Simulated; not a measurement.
# Electric field gradients in Zr₂Te₄Cl₂O₁₁

The cell is a refined structure from the COD, its atoms then relaxed with PBE in this cell.

```cif
data_Zr2Te4Cl2O11
_symmetry_space_group_name_H-M 'P-1'
_symmetry_Int_Tables_number 2
_cell_length_a 7.7986
_cell_length_b 9.4173
_cell_length_c 10.3257
_cell_angle_alpha 111.031
_cell_angle_beta 107.958
_cell_angle_gamma 98.476
loop_
_atom_site_label
_atom_site_type_symbol
_atom_site_symmetry_multiplicity
_atom_site_Wyckoff_symbol
_atom_site_fract_x
_atom_site_fract_y
_atom_site_fract_z
Zr1 Zr 2 i 0.3740 0.1099 0.1084
Zr3 Zr 2 i 0.1125 0.3886 0.3796
Te5 Te 2 i 0.7390 0.5001 0.2093
Te7 Te 2 i 0.0119 0.2697 0.9995
Te9 Te 2 i 0.2189 0.0249 0.7326
Te11 Te 2 i 0.5209 0.2312 0.5333
Cl13 Cl 2 i 0.8984 0.1215 0.6274
Cl15 Cl 2 i 0.3658 0.6056 0.1081
O17 O 2 i 0.4940 0.1321 0.3309
O19 O 2 i 0.3254 0.3284 0.5163
O21 O 2 i 0.4144 0.0100 0.8929
O23 O 2 i 0.1758 0.1370 0.9161
O25 O 2 i 0.9281 0.3941 0.1683
O27 O 2 i 0.1821 0.2582 0.1775
O29 O 2 i 0.8895 0.5068 0.4004
O31 O 2 i 0.7128 0.4120 0.5894
O33 O 2 i 0.5511 0.3241 0.1614
O35 O 2 i 0.8224 0.0870 0.9398
O37 O 2 i 0.0663 0.8251 0.6721
```

One atom of each set is listed.

The numbers come from a DFT calculation (r2SCAN, plane waves and PAW, scalar-relativistic, 500 eV cutoff, Γ-centred 3×3×3 k-points, Fermi–Dirac smearing 0.02 eV).

V_zz is the principal component of the electric field gradient with the largest magnitude, η = (V_xx − V_yy)/V_zz and C_Q = eQV_zz/h.

⁹¹Zr: I = 5/2, Q = -176.0 mb; Cl-37: I = 3/2, Q = -63.93 mb; ¹⁷O: I = 5/2, Q = -25.58 mb. Nuclear quadrupole moments: year-2017 set (Pyykkö).

```tsv
site	atoms	first shell	V_xx, V_yy, V_zz (10²¹ V/m²)	η	C_Q (MHz)
Zr1	2	7 O at 2.02–2.29 Å	0.081, 5.93, -6.02	0.97	25.6
Zr3	2	7 O at 2.01–2.28 Å	0.64, 5.78, -6.43	0.80	27.4
Te5	2	3 O at 1.84–1.97 Å	15.09, 34.3, -49.4	0.39	–
Te7	2	4 O at 1.86–2.08 Å	15.18, 37.1, -52.3	0.42	–
Te9	2	3 O at 1.84–1.97 Å	15.12, 33.8, -49.0	0.38	–
Te11	2	3 O at 1.87–1.89 Å	23.2, 23.9, -47.1	0.02	–
Cl13	2	1 Te at 2.82 Å; also 3 Te at 3.23–3.34 Å	-2.03, -5.99, 8.01	0.49	-12.4
Cl15	2	1 Te at 2.86 Å; also 2 Te at 3.20–3.22 Å	-1.95, -5.36, 7.31	0.47	-11.3
O17	2	1 Te at 1.89 Å, 1 Zr at 2.11 Å, angle 148°	-3.31, -7.06, 10.37	0.36	-6.42
O19	2	1 Te at 1.89 Å, 1 Zr at 2.12 Å, angle 148°	-3.37, -7.07, 10.45	0.35	-6.46
O21	2	1 Te at 1.94 Å, 2 Zr at 2.13–2.23 Å	-2.82, -6.16, 8.98	0.37	-5.55
O23	2	2 Te at 1.97–2.08 Å, 1 Zr at 2.23 Å	-2.94, -8.20, 11.13	0.47	-6.89
O25	2	2 Te at 1.97–2.07 Å, 1 Zr at 2.24 Å	-2.87, -8.35, 11.22	0.49	-6.94
O27	2	1 Te at 1.96 Å, 2 Zr at 2.28–2.29 Å	-3.07, -8.39, 11.46	0.46	-7.09
O29	2	1 Te at 1.93 Å, 2 Zr at 2.13–2.22 Å	-2.95, -6.36, 9.31	0.37	-5.76
O31	2	1 Te at 1.87 Å, 1 Zr at 2.01 Å, angle 170°	-5.24, -5.86, 11.10	0.06	-6.87
O33	2	1 Te at 1.84 Å, 1 Zr at 2.05 Å, angle 171°	-4.61, -7.25, 11.86	0.22	-7.34
O35	2	1 Te at 1.86 Å, 1 Zr at 2.02 Å, angle 175°	-5.75, -5.89, 11.64	0.01	-7.20
O37	2	1 Te at 1.84 Å, 1 Zr at 2.05 Å, angle 175°	-4.58, -7.44, 12.02	0.24	-7.43
```

At O21, O23, O25, O27 and O29 V_zz points along its shortest bond, to Te (within 7°) in each case. At Te5, Te9 and Te11 V_zz stands upright on the plane through its three neighbours (within 11°) in each case. At O17, O19 and O33 V_zz points along the shorter of its two bonds, to Te (within 4°) in each case.

Te has no stable isotope with a ground-state quadrupole moment in the table, so no C_Q is given.

The largest force is 0.9 eV/Å, so the atoms aren't at the calculated equilibrium and relaxing them would move these values. Without spin–orbit coupling the gradients at and beside Te can be off by some per cent, at some sites by more. Where η is near 1 the sign of V_zz means little.

Run time: the run behind this (38 atoms in its input) took 2.4 min (wall time) on 4 threads of Arm Neoverse V1. Launch command: `dft run input.yaml --threads 4 --pin off --max-ram 8192MiB --backend cpu --events-out ev --progress --plain --runs-dir out`. The host was shared with other jobs. The program was a development build.
